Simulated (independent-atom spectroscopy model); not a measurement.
## YSiNi₄: microprobe k-ratios

Material: YSiNi₄, density 7.325 g/cm³ (from a DFT-relaxed cell). Simulated microprobe data: single-scattering Monte Carlo (8000 tracks, Dirac elastic cross sections, Joy-Luo stopping), k-ratios against notional pure-element standards, absorption on the way out, no fluorescence or Coster-Kronig feeding. H to Be give no line.

Input settings:

```yaml
task: "epma"
elements: ["Y", "Si", "Ni"]
counts: [1, 1, 4]
density: 7.325   # g/cm^3
beam_energy: 20.0   # keV
take_off_angle: 40   # deg
```

Beam 20 keV at normal incidence, take-off angle 40°.

```
 line  mass share (%)  k-ratio  k / mass fraction  escaping fraction  mean depth (nm)
 Y Lα            25.3    0.160               0.63               0.49              380
Si Kα             8.0   0.0465               0.58               0.45              380
Ni Kα            66.7    0.671               1.01               0.97              290
```

Run: 0.77 s of CPU time on 1 thread of Intel(R) Xeon(R) Processor @ 2.60GHz (shared host), peak memory 0.87 GiB. The time includes the standards where they had not yet been cached.
